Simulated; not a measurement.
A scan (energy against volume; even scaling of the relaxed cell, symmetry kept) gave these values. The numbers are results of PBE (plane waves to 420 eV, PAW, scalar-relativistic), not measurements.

The bulk modulus B₀ (third-order Birch-Murnaghan fit) is 30.2 GPa. The pressure derivative B₀′ (fit) comes out as 5.7 and the equilibrium volume of the fit is 30.05 Å³/atom.

Task: Of these crystals, all scanned alike, which one is it?
A) AlFe (CsCl type)
B) hypothetical Ag (diamond)
C) ZrO₂ (fluorite)
D) CsPbBr₃ (cubic perovskite)

Result: B, hypothetical Ag (diamond). The others have, for the bulk modulus: AlFe 176 GPa, CsPbBr3 18.5 GPa, ZrO2 236 GPa

Ag was placed on the diamond prototype; in this space group it isn't among the measured cells at hand, so it is a hypothetical phase, unless it forms under other conditions; the measured ambient cells at hand have space group No. 225. All were relaxed with their symmetry unable to fall. Relaxed AlFe ends ferromagnetic. Spin-orbit coupling is left out. This is a high-temperature form of CsPbBr3. This is a high-temperature form of ZrO2. ZrO2 is run without spin polarisation. Other magnetic orders were not checked, so this need not be the ground state. (This holds for the magnetic or f-shell members.)

(Under strain, the slope of the energy per volume gives the stress and its curvature an elastic modulus.)
